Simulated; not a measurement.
HfB2: stiffness from a series of strains

```xyz
3
Lattice="3.1400 0.0000 0.0000 -1.5700 2.7193 0.0000 0.0000 0.0000 3.4800" Properties=species:S:1:pos:R:3 pbc="T T T"
Hf    0.0000    0.0000    0.0000
B     0.0000    1.8129    1.7400
B     1.5700    0.9064    1.7400
```

Atom numbers follow the list: Hf1, B2, B3.

The cell comes from COD entry 1510711, which wasn't checked; take it as a given geometry.

No spin–orbit coupling, which matters for the heavy atoms here.

Computed with an electronic-structure code, DFT, PBEsol, all-electron LAPW, scalar-relativistic.

Sampling and basis: a Γ-centred 15×15×12 k mesh, Fermi–Dirac smearing of 0.03 eV, basis error target 1 meV/atom, no spin polarisation.

The strain is applied along the Cartesian axes of the cell as listed (the other components stay zero). Fractional coordinates are held (clamped ions).

σ is the change of stress from the unstrained cell, whose pressure is -4.30 GPa (positive in compression); in σ tension is positive, so slopes are stress–strain coefficients at that pressure. In a metal the k mesh adds noise.

Only quantities that a quadratic follows smoothly over the whole series are listed; rougher ones are left out.

```csv
εzz,σzz (GPa),σxx (GPa)
-0.0200,-9.26,-2.51
0.0000,0.00,0.00
0.0100,4.25,1.12
0.0200,8.28,2.15
```

Q: Fit the series and read off the stiffness at zero strain.

A: Least-squares fits y = p0 + p1 x + p2 x² to the rows give σzz (GPa): p1 = 438, p2 = -1200; σxx (GPa): p1 = 116, p2 = -450. So C33 = 438 GPa and C13 = 116 GPa, for these axes.

Q: One run, at εzz = -0.0100, is withheld. Predict its row.

A: The fits give -4.51, -1.21; the run gave -4.51, -1.21.

Time and hardware: 5 timed runs behind this (inputs of 3 atoms) needed 56 to 78 s of wall time each (median 61 s), on one thread of Arm Neoverse V1. Launch command: `dft run input.yaml --threads 1 --pin off --max-ram 4096MiB --backend cpu --events-out ev --progress --plain --runs-dir out`. The hosts were shared, so the times are rough. The program was a development build.
